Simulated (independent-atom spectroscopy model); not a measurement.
Calculated thin-foil intensities (RBEB ionisation, xraylib yields and rates) for an ideal detector. Only a fixed set of main lines is modelled (Kα, Kβ; from Sc Lℓ, Lη, Lα, Lβ1-4,6,15, Lγ1-3; from Gd Mα and Mβ, which are rough), and Siegbahn partners within 80 eV are merged at their weighted mean. Lines under 0.5 % are left out. Conditions: 100 keV beam, spectrum up to 20 keV.

Q: Every element of the compound shows at least one peak. Which elements are present, and in what ratio?

```
energy (keV)  relative intensity
       0.525               100.0
       1.041                22.6
       1.709                54.5
       1.766                17.0
       1.773                51.6
       1.834                16.3
       7.173                 1.2
       7.387                 1.2
       8.140                26.2
       8.391                26.3
       9.213                 2.0
       9.343                10.8
       9.488                 2.6
       9.525                 1.7
       9.651                 4.6
       9.672                11.6
       9.819                 2.2
       9.960                 4.7
      10.895                 2.0
      11.251                 1.2
      11.285                 2.2
      11.646                0.99
```

In this model the signal per atom, relative to the largest, is 0.306 for the peak at 0.525, 0.415 for the peak at 1.041, 1.00 for the peak at 1.709, 0.948 for the peak at 1.773.

A: NaTaWO₆. Assignments: 0.525 O Kα1,2, 1.041 Na Kα1,2, 1.709 Ta Mα1,2, 1.766 Ta Mβ, 1.773 W Mα1,2, 1.834 W Mβ, 7.173 Ta Lℓ, 7.387 W Lℓ, 8.140 Ta Lα1,2, 8.391 W Lα1,2, 9.213 Ta Lβ4, 9.343 Ta Lβ1, 9.488 Ta Lβ3, 9.525 W Lβ4, 9.651 Ta Lβ2,15, 9.672 W Lβ1, 9.819 W Lβ3, 9.960 W Lβ2,15, 10.895 Ta Lγ1, 11.251 Ta Lγ2,3, 11.285 W Lγ1, 11.646 W Lγ2,3. Intensity over signal per atom gives O 100.0/0.306 ≈ 330, Na 22.6/0.415 ≈ 54, Ta 54.5/1.00 ≈ 54, W 51.6/0.948 ≈ 54, in the ratio 6 : 1 : 1 : 1.
